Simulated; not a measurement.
Input file for the program:

Input:
```yaml
crystal:
  lattice:
    - [0.0, 1.775, 1.775]
    - [1.775, 0.0, 1.775]
    - [1.775, 1.775, 0.0]
  atoms:
    - { symbol: C, position: [0.75, 0.75, 0.75] }
    - { symbol: C, position: [0.5, 0.5, 0.5] }
kpoints:
  mp_grid: { grid: [11, 11, 11] }
hamiltonian:
  xc: r2scan
  dispersion: d4
  pseudopotentials: { kind: paw }
scf:
  occupations: { method: gaussian, width: 0.05 }
relax:
  f_tol: 0.02
  max_steps: 150
  cell: {}
output: { eigenvalues: true }
```

Output (shortened):

```
Pseudopotential: C, paw, valence charge 4
Functional definition: r2SCAN
Crystal: 2 atoms, lattice volume = 11.185 Å³
Basis set: ecut = 500 eV, 283 PW (Γ), exchange–correlation on 80×80×80 points (64 copies of the dense FFT grid, shifted against one another)
Bands: 8, of which v1, the nominal top of the filled ones, is band 4 counted from 1 (3 counted from 0)
Symmetry: 48 space group operations
Space group: Fd-3m (ITA 227), of the structure as read, at distance tolerance 2.2e-5 Å
k-points: 56 of 1331
SCF iter   1: F=—  HF=-503.231906 eV  |F-HF|=—  |Δ(HF+E_count)|=         —  Δρ=8.87e-3  dr2=2.39e-3  dr2_τ=3.97e-1  ethr=1.77e-3  ⟨swp⟩=5.0  Hψ=3014  notcnv=0
preconditioner: auto → none
SCF iter   2: F=—  HF=-503.288974 eV  |F-HF|=—  |Δ(HF+E_count)|=   5.71e-2  Δρ=5.60e-3  dr2=9.68e-4  dr2_τ=5.91e-5  ethr=2.99e-5  ⟨swp⟩=2.0  Hψ=1344  notcnv=0
SCF iter   3: F=—  HF=-503.289002 eV  |F-HF|=—  |Δ(HF+E_count)|=   2.86e-5  Δρ=1.83e-3  dr2=1.11e-4  dr2_τ=1.62e-5  ethr=1.21e-5  ⟨swp⟩=2.0  Hψ=641  notcnv=0
SCF iter   4: F=—  HF=-503.289034 eV  |F-HF|=—  |Δ(HF+E_count)|=   3.15e-5  Δρ=3.50e-4  dr2=4.05e-6  dr2_τ=2.69e-7  ethr=1.39e-6  ⟨swp⟩=1.6  Hψ=529  notcnv=0
SCF iter   5: F=—  HF=-503.289036 eV  |F-HF|=—  |Δ(HF+E_count)|=   2.63e-6  Δρ=8.11e-5  dr2=2.21e-7  dr2_τ=2.44e-8  ethr=5.06e-8  ⟨swp⟩=1.6  Hψ=541  notcnv=0
SCF iter   6: F=-503.289036 eV  HF=-503.289036 eV  |F-HF|=4.21e-10  |Δ(HF+E_count)|=   1.30e-7  Δρ=3.92e-6  dr2=4.84e-10  dr2_τ=7.70e-11  ethr=1.25e-9  ⟨swp⟩=5.1  Hψ=2243  notcnv=0
SCF 1 converged in 6 iterations: F = -503.289036 eV  dr2 = 4.84e-10
relax step   1: F+E_penalty+E_count = -503.28903633 eV  Δ(F+E_penalty+E_count) = +0.000e0 eV  max|allowed force component| = 8.327e-17 eV/Å  Δτ_max = 0.0000 Å  P = +1.785 GPa  Ω = 11.185 Å³  (6 SCF iters, dr2 threshold 1.00e-7 eV, accepted)
Crystal: 2 atoms, lattice volume = 11.211 Å³
iter 1 solved again at ethr=4.25e-7 eV; its pass at ethr=3.10e-3 eV (dr2=3.40e-5 eV) is discarded
SCF iter   1: F=—  HF=-503.289206 eV  |F-HF|=—  |Δ(HF+E_count)|=         —  Δρ=5.79e-4  dr2=3.26e-5  dr2_τ=3.62e-5  ethr=4.25e-7  ⟨swp⟩=1.0  Hψ=3272  notcnv=0
preconditioner: auto → none
SCF iter   2: F=—  HF=-503.289230 eV  |F-HF|=—  |Δ(HF+E_count)|=   2.33e-5  Δρ=2.46e-4  dr2=6.00e-6  dr2_τ=2.08e-7  ethr=4.08e-7  ⟨swp⟩=2.0  Hψ=637  notcnv=0
SCF iter   3: F=-503.289229 eV  HF=-503.289229 eV  |F-HF|=2.54e-9  |Δ(HF+E_count)|=   7.73e-7  Δρ=1.84e-5  dr2=1.86e-8  dr2_τ=2.36e-9  ethr=2.50e-9  ⟨swp⟩=3.7  Hψ=2219  notcnv=0
SCF 2 converged in 3 iterations: F = -503.289229 eV  dr2 = 1.86e-8
relax step   2: F+E_penalty+E_count = -503.28922876 eV  Δ(F+E_penalty+E_count) = -1.924e-4 eV  max|allowed force component| = 2.035e-16 eV/Å  Δτ_max = 0.0000 Å  P = +0.695 GPa  Ω = 11.211 Å³  energy of the carried Pulay correction = -1.313e-5 eV  (3 SCF …
Crystal: 2 atoms, lattice volume = 11.228 Å³
iter 1 solved again at ethr=1.63e-7 eV; its pass at ethr=3.10e-3 eV (dr2=1.30e-5 eV) is discarded
SCF iter   1: F=—  HF=-503.289248 eV  |F-HF|=—  |Δ(HF+E_count)|=         —  Δρ=3.56e-4  dr2=1.25e-5  dr2_τ=1.46e-5  ethr=1.63e-7  ⟨swp⟩=1.0  Hψ=3284  notcnv=0
preconditioner: auto → none
SCF iter   2: F=—  HF=-503.289258 eV  |F-HF|=—  |Δ(HF+E_count)|=   9.69e-6  Δρ=1.53e-4  dr2=2.33e-6  dr2_τ=8.05e-8  ethr=1.56e-7  ⟨swp⟩=2.0  Hψ=637  notcnv=0
SCF iter   3: F=-503.289258 eV  HF=-503.289258 eV  |F-HF|=1.06e-9  |Δ(HF+E_count)|=   2.52e-7  Δρ=1.20e-5  dr2=7.99e-9  dr2_τ=9.83e-10  ethr=2.50e-9  ⟨swp⟩=3.2  Hψ=1834  notcnv=0
SCF 3 converged in 3 iterations: F = -503.289258 eV  dr2 = 7.99e-9
relax step   3: F+E_penalty+E_count = -503.28925770 eV  Δ(F+E_penalty+E_count) = -2.894e-5 eV  max|allowed force component| = 8.789e-17 eV/Å  Δτ_max = 0.0000 Å  P = +0.006 GPa  Ω = 11.228 Å³  energy of the carried Pulay correction = -2.151e-5 eV  (3 SCF …
Crystal: 2 atoms, lattice volume = 11.228 Å³
iter 1 solved again at ethr=1.74e-8 eV; its pass at ethr=3.10e-3 eV (dr2=1.39e-6 eV) is discarded
SCF iter   1: F=—  HF=-503.289276 eV  |F-HF|=—  |Δ(HF+E_count)|=         —  Δρ=1.57e-5  dr2=8.24e-9  dr2_τ=2.67e-9  ethr=1.74e-8  ⟨swp⟩=3.1  Hψ=4401  notcnv=0
preconditioner: auto → none
SCF iter   2: F=—  HF=-503.289276 eV  |F-HF|=—  |Δ(HF+E_count)|=   2.05e-8  Δρ=7.27e-6  dr2=1.35e-9  dr2_τ=5.76e-10  ethr=1.03e-10  ⟨swp⟩=2.2  Hψ=616  notcnv=0
SCF iter   3: F=-503.289276 eV  HF=-503.289276 eV  |F-HF|=1.06e-10  |Δ(HF+E_count)|=   6.85e-9  Δρ=8.27e-7  dr2=1.02e-11  dr2_τ=9.91e-12  ethr=1.00e-12  ⟨swp⟩=4.2  Hψ=2030  notcnv=0
SCF 4 converged in 3 iterations: F = -503.289276 eV  dr2 = 1.02e-11
relax step   4: F+E_penalty+E_count = -503.28927633 eV  Δ(F+E_penalty+E_count) = -1.863e-5 eV  max|allowed force component| = 1.850e-16 eV/Å  Δτ_max = 0.0000 Å  P = +0.005 GPa  Ω = 11.228 Å³  stress off target by 4.76e-3 GPa  SCF on the basis re-selected at …
basis re-selected at this cell: Δ(F+E_penalty+E_count) = -1.863e-5 eV, ΔP = -0.001 GPa vs the last step
the relaxation is at rest under the 48 symmetry operations that the run kept from its start: a minimum is not shown …
SCF converged after 3 iterations
Stability not checked: this state was not tested for a lower state beside it, because too few of the mixer's solves of this state at the end of the SCF gave a …
Free energy (F): -503.289276 eV
Harris-Foulkes:  -503.289276 eV  (|F-HF|=1.06e-10)
Internal energy: -503.289276 eV  (E = F + TS)
E sigma→0 (E₀):  -503.289276 eV
Fermi energy:    15.660196 eV
--- Per-component energies (eV) ---
  E_band       = 31.231840
  E_kinetic    = 184.859442
  E_local      = -120.412949  (includes V_loc(G=0)·N_el)
  E_nonlocal   = 52.647460
  E_hartree    = 26.542093
  E_xc         = -96.050700
  E_vxc        = -132.737044  (∫ρ·V_xc dr)
  E_paw        = -201.497275  (= ΣΔE_a)
  E_vpaw       = -13.212420  (= ΣTr[D̂ρ^β])
  E_aug_tail   = 0.000008  (compensation charges beyond the density's cutoff)
  E_vtau       = 7.003158  (kinetic-family band-sum trace: ∫τ·v_τ [+ j·A + Jᵃ·Aᵃ] dr)
  E_ewald      = -349.149677
  E_disp       = -0.178132  (pairwise vdW)
  E_core_change = -0.049547  (= ΣΔE_core)
  E_smearing   =  0.000000  (= −TS)
  E_closure    =  0.000000  (closes the sum)
  Σ components = -503.289276   (vs F -503.289276, Δ=0.00e0)
  [band-id]    e_kinetic+e_local+e_nonlocal+2·e_hartree+e_vxc+e_vpaw+e_augmentation_tail+e_vtau = 31.231842   (vs E_band 31.231840, Δ=1.59e-6)
--- Forces (eV/Å), atoms counted from 1 ---
  atom   1  C      0.00000000     0.00000000     0.00000000
  atom   2  C      0.00000000     0.00000000     0.00000000
  max |Σ_I F_I| component: 1.85e-16 eV/Å
--- Stress (GPa, compression-positive) ---
        0.004755       0.000000       0.000000
        0.000000       0.004755       0.000000
        0.000000       0.000000       0.004755
  P = ⅓ Tr σ = 0.0048 GPa (0.048 kbar)
--- Band table (eV; the first three rows and the last of 56) ---
  k-point 0: bands = ["-9.3404", "13.4741", "13.4741", "13.4741", "19.3831", "19.3831", "19.3831", "27.4921"]
  k-point 1: bands = ["-9.0999", "11.9396", "13.0688", "13.0688", "19.9157", "19.9157", "20.2655", "27.7292"]
  k-point 2: bands = ["-8.3821", "8.9071", "12.2300", "12.2300", "21.0111", "21.0111", "21.4754", "28.4008"]
  k-point 55: bands = ["-0.1126", "1.1546", "4.0754", "5.7203", "23.1885", "25.5202", "26.8618", "27.2755"]
--- Relaxed structure (3 steps of the walk, 3 accepted, 1 SCFs on fresh bases) ---
  F+E_penalty+E_count = -503.28927633 eV   max|allowed force component| = 1.850e-16 eV/Å   (the final SCF, on the basis selected at the relaxed cell)
  cell:  # Å, volume = 11.2283 Å³
    - [0.0, 1.7773003915880603, 1.7773003915880603]
    - [1.7773003915880603, 0.0, 1.7773003915880603]
    - [1.7773003915880603, 1.7773003915880603, 0.0]
  atoms:
    - { symbol: C, position: [0.7499999999999999, 0.7499999999999999, 0.7499999999999999] }
    - { symbol: C, position: [0.5, 0.5, 0.5] }
```

Cost: very roughly 16 core-seconds on shared cores.

Symmetry was held in the r²SCAN+D4 relaxation.

Potentials: the later of the program's two PAW sets.

The program is a plane-wave DFT code.
